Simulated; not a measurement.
A run. Input:

Input:
```yaml
crystal:
  lattice:
    - [4.5168448789, 1.6410717128, 0.0]
    - [-4.5168448789, 1.6410717128, 0.0]
    - [-3.7295217936, 0.0, 6.4767469384]
  atoms:
    - { symbol: V, position: [0.8454060131, 0.1545939869, 0.805321403] }
    - { symbol: V, position: [0.1545939869, 0.8454060131, 0.194678597] }
    - { symbol: As, position: [0.5962827885, 0.4037172115, 0.8961829717] }
    - { symbol: As, position: [0.4037172115, 0.5962827885, 0.1038170283] }
    - { symbol: As, position: [0.147427845, 0.852572155, 0.5344723695] }
    - { symbol: As, position: [0.852572155, 0.147427845, 0.4655276305] }
kpoints:
  mp_grid: { grid: [13, 13, 7] }
hamiltonian:
  xc: r2scan
  pseudopotentials: { kind: paw }
scf:
  occupations: { method: gaussian, width: 0.05 }
relax:
  f_tol: 0.01
  max_steps: 60
  cell: { stress_tol: 0.015 }
output: { eigenvalues: true }
```

Output (shortened):

```
Pseudopotential: V, paw, valence charge 13
Pseudopotential: As, paw, valence charge 15
Functional definition: r2SCAN
Crystal: 6 atoms, lattice volume = 96.017 Å³
Basis set: ecut = 500 eV, 2435 PW (Γ), exchange–correlation on 144×144×240 points (64 copies of the dense FFT grid, shifted against one another)
Bands: 52, of which v1, the nominal top of the filled ones, is band 43 counted from 1 (42 counted from 0)
Symmetry: 4 space group operations
Space group: C2/m (ITA 12), of the structure as read, at distance tolerance 4.6e-5 Å
k-points: 322 of 1183
SCF iter   1: F=—  HF=-25294.949723 eV  |F-HF|=—  |Δ(HF+E_count)|=         —  Δρ=2.41e-2  dr2=7.54e-1  dr2_τ=3.56e-2  ethr=1.77e-3  ⟨swp⟩=6.4  Hψ=56665  notcnv=0  defer=68
preconditioner: auto → Kerker (q_TF=auto, 2.679 Å⁻¹)
SCF iter   2: F=—  HF=-25295.063922 eV  |F-HF|=—  |Δ(HF+E_count)|=   1.14e-1  Δρ=1.69e-2  dr2=3.09e-1  dr2_τ=2.20e-2  ethr=8.76e-4  ⟨swp⟩=3.0  Hψ=34879  notcnv=0  defer=806
SCF iter   3: F=—  HF=-25295.035717 eV  |F-HF|=—  |Δ(HF+E_count)|=   2.82e-2  Δρ=4.08e-3  dr2=9.25e-3  dr2_τ=4.98e-4  ethr=3.59e-4  ⟨swp⟩=2.0  Hψ=20292  notcnv=0  defer=806
SCF iter   4: F=—  HF=-25295.042673 eV  |F-HF|=—  |Δ(HF+E_count)|=   6.96e-3  Δρ=1.79e-3  dr2=4.16e-3  dr2_τ=1.52e-4  ethr=1.08e-5  ⟨swp⟩=2.0  Hψ=22828  notcnv=0  defer=806
SCF iter   5: F=—  HF=-25295.042180 eV  |F-HF|=—  |Δ(HF+E_count)|=   4.93e-4  Δρ=3.60e-4  dr2=2.01e-4  dr2_τ=4.51e-6  ethr=4.84e-6  ⟨swp⟩=2.1  Hψ=19053  notcnv=0  defer=806
SCF iter   6: F=—  HF=-25295.042249 eV  |F-HF|=—  |Δ(HF+E_count)|=   6.92e-5  Δρ=3.39e-4  dr2=1.40e-4  dr2_τ=5.20e-6  ethr=2.34e-7  ⟨swp⟩=2.8  Hψ=28231  notcnv=0  defer=806
SCF iter   7: F=—  HF=-25295.042239 eV  |F-HF|=—  |Δ(HF+E_count)|=   1.04e-5  Δρ=1.12e-4  dr2=1.29e-5  dr2_τ=2.06e-7  ethr=1.63e-7  ⟨swp⟩=2.0  Hψ=17826  notcnv=0  defer=806
SCF iter   8: F=—  HF=-25295.042280 eV  |F-HF|=—  |Δ(HF+E_count)|=   4.19e-5  Δρ=4.00e-5  dr2=2.93e-6  dr2_τ=6.44e-8  ethr=1.50e-8  ⟨swp⟩=2.0  Hψ=29491  notcnv=0  defer=806
SCF iter  10: F=-25295.042280 eV  HF=-25295.042280 eV  |F-HF|=1.14e-8  |Δ(HF+E_count)|=   5.16e-8  Δρ=3.05e-6  dr2=2.22e-8  dr2_τ=1.27e-10  ethr=1.16e-10  ⟨swp⟩=8.8  Hψ=59847  notcnv=0
SCF 1 converged in 10 iterations: F = -25295.042280 eV  dr2 = 2.22e-8
relax step   1: F+E_penalty+E_count = -25295.04228034 eV  Δ(F+E_penalty+E_count) = +0.000e0 eV  max|allowed force component| = 4.198e-3 eV/Å  Δτ_max = 0.0000 Å  P = -0.009 GPa  Ω = 96.017 Å³  (10 SCF iters, dr2 threshold 1.00e-7 eV, accepted)
Crystal: 6 atoms, lattice volume = 96.005 Å³
Basis set: ecut = 500 eV, 2431 PW (Γ), exchange–correlation on 144×144×240 points (64 copies of the dense FFT grid, shifted against one another)
iter 1 solved again at ethr=3.12e-9 eV; its pass at ethr=3.10e-3 eV (dr2=2.68e-6 eV) is discarded
SCF iter   1: F=—  HF=-25295.042284 eV  |F-HF|=—  |Δ(HF+E_count)|=         —  Δρ=4.32e-5  dr2=2.63e-6  dr2_τ=4.47e-6  ethr=3.12e-9  ⟨swp⟩=2.0  Hψ=67042  notcnv=0
preconditioner: auto → Kerker (q_TF=auto, 2.679 Å⁻¹)
SCF iter   2: F=—  HF=-25295.042287 eV  |F-HF|=—  |Δ(HF+E_count)|=   3.49e-6  Δρ=2.74e-5  dr2=8.69e-7  dr2_τ=2.82e-8  ethr=3.05e-9  ⟨swp⟩=2.0  Hψ=30590  notcnv=0
SCF iter   3: F=—  HF=-25295.042287 eV  |F-HF|=—  |Δ(HF+E_count)|=   1.92e-8  Δρ=1.88e-5  dr2=6.56e-7  dr2_τ=1.30e-8  ethr=1.01e-9  ⟨swp⟩=2.0  Hψ=19189  notcnv=0
SCF iter   4: F=—  HF=-25295.042287 eV  |F-HF|=—  |Δ(HF+E_count)|=   5.42e-8  Δρ=4.45e-6  dr2=3.18e-8  dr2_τ=1.10e-9  ethr=7.62e-10  ⟨swp⟩=2.0  Hψ=19429  notcnv=0
SCF iter   5: F=—  HF=-25295.042287 eV  |F-HF|=—  |Δ(HF+E_count)|=  3.20e-10  Δρ=2.23e-6  dr2=5.11e-9  dr2_τ=1.23e-10  ethr=3.70e-11  ⟨swp⟩=2.0  Hψ=20871  notcnv=0
SCF iter   6: F=-25295.042287 eV  HF=-25295.042287 eV  |F-HF|=8.73e-11  |Δ(HF+E_count)|=   1.43e-9  Δρ=6.03e-7  dr2=5.32e-10  dr2_τ=9.22e-12  ethr=1.37e-12  ⟨swp⟩=4.0  Hψ=50407  notcnv=0
SCF 2 converged in 6 iterations: F = -25295.042287 eV  dr2 = 5.32e-10
relax step   2: F+E_penalty+E_count = -25295.04228722 eV  Δ(F+E_penalty+E_count) = -6.887e-6 eV  max|allowed force component| = 1.363e-3 eV/Å  Δτ_max = 0.0004 Å  P = +0.004 GPa  Ω = 96.005 Å³  energy of the carried Pulay correction = +3.653e-6 eV  (6 SCF …
Crystal: 6 atoms, lattice volume = 96.011 Å³
iter 1 solved again at ethr=7.26e-10 eV; its pass at ethr=3.10e-3 eV (dr2=6.24e-7 eV) is discarded
SCF iter   1: F=—  HF=-25295.042286 eV  |F-HF|=—  |Δ(HF+E_count)|=         —  Δρ=2.11e-5  dr2=6.22e-7  dr2_τ=1.01e-6  ethr=7.26e-10  ⟨swp⟩=2.0  Hψ=67040  notcnv=0
preconditioner: auto → Kerker (q_TF=auto, 2.679 Å⁻¹)
SCF iter   2: F=—  HF=-25295.042286 eV  |F-HF|=—  |Δ(HF+E_count)|=   7.26e-7  Δρ=1.29e-5  dr2=1.74e-7  dr2_τ=9.00e-9  ethr=7.23e-10  ⟨swp⟩=2.0  Hψ=30589  notcnv=0
SCF iter   3: F=—  HF=-25295.042286 eV  |F-HF|=—  |Δ(HF+E_count)|=   1.61e-8  Δρ=7.47e-6  dr2=1.06e-7  dr2_τ=1.86e-9  ethr=2.02e-10  ⟨swp⟩=2.0  Hψ=18980  notcnv=0
SCF iter   4: F=—  HF=-25295.042286 eV  |F-HF|=—  |Δ(HF+E_count)|=   1.44e-8  Δρ=1.99e-6  dr2=7.44e-9  dr2_τ=2.10e-10  ethr=1.23e-10  ⟨swp⟩=2.0  Hψ=19662  notcnv=0
SCF iter   5: F=-25295.042286 eV  HF=-25295.042286 eV  |F-HF|=1.09e-11  |Δ(HF+E_count)|=  9.75e-10  Δρ=9.18e-7  dr2=7.72e-10  dr2_τ=3.32e-11  ethr=1.02e-12  ⟨swp⟩=3.0  Hψ=53954  notcnv=0
SCF 3 converged in 5 iterations: F = -25295.042286 eV  dr2 = 7.72e-10
relax step   3: F+E_penalty+E_count = -25295.04228643 eV  Δ(F+E_penalty+E_count) = +7.937e-7 eV  max|allowed force component| = 3.268e-4 eV/Å  Δτ_max = 0.0001 Å  P = -0.001 GPa  Ω = 96.011 Å³  energy of the carried Pulay correction = +2.017e-6 eV  (5 SCF …
Crystal: 6 atoms, lattice volume = 96.011 Å³
iter 1 solved again at ethr=5.75e-8 eV; its pass at ethr=3.10e-3 eV (dr2=4.94e-5 eV) is discarded
SCF iter   1: F=—  HF=-25295.042242 eV  |F-HF|=—  |Δ(HF+E_count)|=         —  Δρ=1.00e-6  dr2=9.24e-10  dr2_τ=5.47e-11  ethr=5.75e-8  ⟨swp⟩=3.0  Hψ=93674  notcnv=0
preconditioner: auto → Kerker (q_TF=auto, 2.679 Å⁻¹)
SCF iter   2: F=—  HF=-25295.042284 eV  |F-HF|=—  |Δ(HF+E_count)|=   4.25e-5  Δρ=6.23e-7  dr2=4.81e-10  dr2_τ=1.66e-11  ethr=1.07e-12  ⟨swp⟩=3.0  Hψ=33872  notcnv=0
SCF iter   3: F=—  HF=-25295.042284 eV  |F-HF|=—  |Δ(HF+E_count)|=  1.53e-10  Δρ=6.03e-7  dr2=4.13e-10  dr2_τ=1.42e-11  ethr=1.00e-12  ⟨swp⟩=2.0  Hψ=18671  notcnv=0
SCF iter   4: F=—  HF=-25295.042284 eV  |F-HF|=—  |Δ(HF+E_count)|=  2.18e-11  Δρ=1.91e-7  dr2=8.79e-11  dr2_τ=6.77e-12  ethr=1.00e-12  ⟨swp⟩=2.0  Hψ=18061  notcnv=0
SCF iter   5: F=—  HF=-25295.042284 eV  |F-HF|=—  |Δ(HF+E_count)|=    0.00e0  Δρ=8.72e-8  dr2=1.35e-11  dr2_τ=2.64e-13  ethr=1.00e-12  ⟨swp⟩=1.0  Hψ=16744  notcnv=0
SCF iter   6: F=-25295.042284 eV  HF=-25295.042284 eV  |F-HF|=7.28e-12  |Δ(HF+E_count)|=  3.64e-12  Δρ=2.45e-8  dr2=9.15e-13  dr2_τ=1.65e-14  ethr=1.00e-12  ⟨swp⟩=5.2  Hψ=54497  notcnv=0
SCF 4 converged in 6 iterations: F = -25295.042284 eV  dr2 = 9.15e-13
relax step   4: F+E_penalty+E_count = -25295.04228446 eV  Δ(F+E_penalty+E_count) = +1.970e-6 eV  max|allowed force component| = 3.279e-4 eV/Å  Δτ_max = 0.0000 Å  P = -0.001 GPa  Ω = 96.011 Å³  stress off target by 2.04e-3 GPa  SCF on the basis re-selected at …
basis re-selected at this cell: Δ(F+E_penalty+E_count) = +1.970e-6 eV, ΔP =  0.000 GPa vs the last step
the relaxation is at rest under the 4 symmetry operations that the run kept from its start: a minimum is not shown …
SCF converged after 6 iterations
Stability not checked: this state was not tested for a lower state beside it, because too few of the mixer's solves of this state at the end of the SCF gave a …
Free energy (F): -25295.042284 eV
Harris-Foulkes:  -25295.042284 eV  (|F-HF|=7.28e-12)
Internal energy: -25295.041341 eV  (E = F + TS)
E sigma→0 (E₀):  -25295.041813 eV
Entropy (-TS):   -0.000944 eV (-0.157 meV/atom)
Fermi energy:    14.557617 eV
--- Per-component energies (eV) ---
  E_band       = -1104.495081
  E_kinetic    = 1091.524482
  E_local      = -7611.599828  (includes V_loc(G=0)·N_el)
  E_nonlocal   = -2770.247506
  E_hartree    = 4193.714093
  E_xc         = -554.052712
  E_vxc        = -711.908362  (∫ρ·V_xc dr)
  E_paw        = -9635.214415  (= ΣΔE_a)
  E_vpaw       = 467.898237  (= ΣTr[D̂ρ^β])
  E_aug_tail   = 0.000342  (compensation charges beyond the density's cutoff)
  E_vtau       = 42.409339  (kinetic-family band-sum trace: ∫τ·v_τ [+ j·A + Jᵃ·Aᵃ] dr)
  E_ewald      = -10002.804604
  E_core_change = -6.361193  (= ΣΔE_core)
  E_smearing   = -0.000944  (= −TS)
  E_closure    = 0.000000  (closes the sum)
  Σ components = -25295.042284   (vs F -25295.042284, Δ=0.00e0)
  [band-id]    e_kinetic+e_local+e_nonlocal+2·e_hartree+e_vxc+e_vpaw+e_augmentation_tail+e_vtau = -1104.495108   (vs E_band -1104.495081, Δ=-2.77e-5)
--- Forces (eV/Å), atoms counted from 1 ---
  atom   1  V     -0.00008027     0.00000000     0.00028035
  atom   2  V      0.00008027     0.00000000    -0.00028035
  atom   3  As     0.00032790     0.00000000    -0.00005889
  atom   4  As    -0.00032790     0.00000000     0.00005889
  atom   5  As    -0.00028497     0.00000000     0.00002589
  atom   6  As     0.00028497     0.00000000    -0.00002589
  max |Σ_I F_I| component: 0.0 eV/Å
--- Stress (GPa, compression-positive) ---
        0.001563       0.000000      -0.000018
        0.000000      -0.001131       0.000000
       -0.000019       0.000000      -0.002040
  P = ⅓ Tr σ = -0.0005 GPa (-0.005 kbar)
--- Band table (eV; the first three rows and the last of 322) ---
  k-point 0: bands = ["-52.3582", "-52.3431", "-25.1331", "-25.0977", "-25.0895", "-25.0814", "-25.0514", "-24.9697", "-22.0653", "-22.0177", "-21.9925", "-21.9919", "-21.9494", "-21.9228", "-21.9036", "-21.9026", "-21.9009", "-21.8734", "-21.7269", …
  k-point 1: bands = ["-52.3582", "-52.3431", "-25.1328", "-25.0977", "-25.0895", "-25.0815", "-25.0516", "-24.9698", "-22.0652", "-22.0177", "-21.9925", "-21.9919", "-21.9494", "-21.9228", "-21.9036", "-21.9026", "-21.9009", "-21.8734", "-21.7269", …
  k-point 2: bands = ["-52.3581", "-52.3432", "-25.1322", "-25.0975", "-25.0895", "-25.0817", "-25.0521", "-24.9698", "-22.0652", "-22.0177", "-21.9925", "-21.9920", "-21.9494", "-21.9228", "-21.9036", "-21.9026", "-21.9008", "-21.8734", "-21.7270", …
  k-point 321: bands = ["-52.3580", "-52.3432", "-25.1315", "-25.0967", "-25.0917", "-25.0813", "-25.0541", "-24.9704", "-22.0829", "-22.0573", "-21.9806", "-21.9499", "-21.9386", "-21.9341", "-21.9071", "-21.8989", "-21.8885", "-21.8806", "-21.7310", …
--- Relaxed structure (3 steps of the walk, 3 accepted, 1 SCFs on fresh bases) ---
  F+E_penalty+E_count = -25295.04228446 eV   max|allowed force component| = 3.279e-4 eV/Å   (the final SCF, on the basis selected at the relaxed cell)
  cell:  # Å, volume = 96.0107 Å³
    - [4.5166550495426385, 1.640941664900885, -6.15298163515847e-5]
    - [-4.5166550495426385, 1.640941664900885, 6.15298163515847e-5]
    - [-3.7294532812459193, 0.0, 6.477136473684027]
  atoms:
    - { symbol: V, position: [0.8454193754666006, 0.15458062453339927, 0.8053123150519581] }
    - { symbol: V, position: [0.15458062453339927, 0.8454193754666008, 0.1946876849480421] }
    - { symbol: As, position: [0.5962407519522332, 0.4037592480477668, 0.8961548834494141] }
    - { symbol: As, position: [0.40375924804776664, 0.5962407519522335, 0.1038451165505858] }
    - { symbol: As, position: [0.14739434545051777, 0.8526056545494822, 0.5344223395480443] }
    - { symbol: As, position: [0.852605654549482, 0.147394345450518, 0.4655776604519557] }
```

Cost: very roughly 8 core-minutes on shared cores.

The workflow started from a Materials Project entry (that database holds measured and hypothetical structures alike); the Crystallography Open Database copy checked does not list it. Its standing as an ambient phase is unchecked. The r²SCAN relaxation kept the symmetry of its start; whether a distortion lowers the energy is not shown. No spin polarisation was allowed. Spin–orbit coupling is left out wherever it is not named.

Potentials: the later of the program's two PAW sets.

The program is a plane-wave DFT code.
